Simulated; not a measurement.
## What DFT gives for Cs$_{2}$SnAs$_{2}$

```
Cs Sn As
1.0
     0.00000    0.00000    6.97149
     7.34799   -3.87678    3.48575
     7.34799    3.87678   -3.48575
Cs Sn As
4 2 4
Direct
  0.34000 0.01290 0.69290
  0.66000 0.98710 0.30710
  0.16000 0.69290 0.01290
  0.84000 0.30710 0.98710
  0.25000 0.50000 0.50000
  0.75000 0.50000 0.50000
  0.32520 0.77300 0.42340
  0.67480 0.22700 0.57660
  0.17480 0.42340 0.77300
  0.82520 0.57660 0.22700
```

Single point with r2SCAN, no spin polarisation. Cutoff 500 eV, PAW datasets, 5×5×5 Γ-centred k mesh, fermi-dirac filling (width 0.1 eV).

Q: Is there a gap, and of what kind?

A: The gap is 1.33 eV, indirect (the least direct gap found is 1.64 eV).

Q: Give the Bader charges.

A: Bader charges in e: Cs +0.75, Sn +0.71, As -1.10. In the mean Cs gives up most and As takes most.

Q: Describe some of the short contacts.

A: Sn–As at 2.64 Å: least valence density 0.43 e/Å³ and ELF 0.63 there. Cs–As at 3.74 Å: least valence density 0.07 e/Å³ and ELF 0.08 there, a closed-shell (ionic or weak) contact. Cs–Sn at 3.83 Å: least valence density 0.05 e/Å³ and ELF 0.04 there, a closed-shell (ionic or weak) contact. Both are smooth PAW fields, read partly inside the augmentation spheres.

Q: Is it stable against the elements?

A: -0.58 eV an atom against the elements' usual phases (free molecules for gases, crystals otherwise, with no correction for O₂ or N₂), so it is bound against them; other compounds may still compete. Relaxing would lower it.

Q: What is the character of the valence top and the conduction bottom?

A: Within 0.7 eV of the edges, the states project mainly on As p (93 %) below the gap and on As p (44 %) and Sn s (24 %) above it.

Q: What does the stress say?

A: The pressure is 0.4 GPa (compression positive), so with the atoms held at these fractions the cell is close to zero pressure.

Q: Are the atoms at rest?

A: Nearly at rest: the largest force is 0.050 eV/Å.

Origin: a database entry at a rescaled volume. Caveats: no spin-orbit coupling, which can shift this gap by tenths of an eV.

Timing: the run behind this (10 atoms in its input) took 5.6 min of wall time on one thread (processor not recorded). The program was a development build.
